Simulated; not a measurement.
NbP4Si2:
```
CELL_PARAMETERS angstrom
      3.53381     0.00000     0.00000
     -1.76691     3.06037     0.00000
      0.00000     0.00000    45.00000
ATOMIC_POSITIONS crystal
  P  0.33333 0.66667 0.39520
  Si 0.66667 0.33333 0.41728
  P  0.66667 0.33333 0.46693
  Nb 0.00000 0.00000 0.50000
  P  0.66667 0.33333 0.53307
  Si 0.66667 0.33333 0.58272
  P  0.33333 0.66667 0.60480
```
Free-standing layer in the xy plane with vacuum along z and no interaction between images.

Relaxed with PBE.

Question: All from PBE (plane waves, PAW), unless another level is named. Give the electronic character.

Answer: metallic.

Question: Next, the gap with spin–orbit coupling?

Answer: none.

Question: Give the work function.

Answer: 5.38 eV.

Space group P-6m2 (MA2Z4 (prismatic core, outer Z over the empty site)-type). The layer was typed in or built on a layer type; whether it exists free-standing was not checked. Symmetry was held in the PBE relaxation; whether a distortion lowers the energy is not shown. The workflow began spin-polarised and lost its moments. The cell computed holds one magnetic atom, so no antiferromagnetic order was within reach. Spin–orbit coupling is left out wherever it is not named.

Potentials: the later of the program's two PAW sets.
